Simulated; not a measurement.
TaAl2N3: balancing the decomposition

Method: DFT PBE, scalar-relativistic, plane waves, PAW. Settings: cutoff 420 eV, Γ-centred meshes spaced at most about 0.3 Å⁻¹, and about 0.25 Å⁻¹ or finer for metals (2π included), Gaussian smearing. No spin polarisation.

Energies over the elements count from the elements' standard structures at the same level (N₂ as a molecule), with no fitted energy shifts.

All energies are static (0 K, no zero-point motion). Spin–orbit coupling, which can matter for Ta, is left out.

A trial structure of TaAl2N3 (reached from: Ta and Al ordered on nickel arsenide sites; relaxed: space group P-6m2 (No. 187), a = 2.886 Å, c = 15.661 Å) has a formation energy of -0.978 eV/atom. At its composition the lowest mixture among the elements and 11 reference phases computed alike (others may be missing) consists of these:

| phase | source | ΔE_f (eV/atom) |
| --- | --- | --- |
| AlN (P6_3mc) | COD | -1.368 |
| TaN (P-62m) | Materials Project | -1.164 |

Question: Write the balanced decomposition and find its energy per atom, per formula unit and per mole of formula units.

Answer: Balancing Ta, Al and N gives TaAl2N3 → 2 AlN + TaN. The left side holds 6 atoms, and the products take 4/6 (AlN) and 2/6 (TaN) of them. The mixture therefore lies at 4/6 × (-1.368) + 2/6 × (-1.164) = -1.300 eV/atom. The reaction energy is -1.300 − (-0.978) = -0.322 eV/atom. Times 6 atoms that is -1.932 eV per TaAl2N3, and times 96.485 it is -186 kJ per mole of TaAl2N3. Decomposition is downhill, so the trial structure is unstable against this mixture.
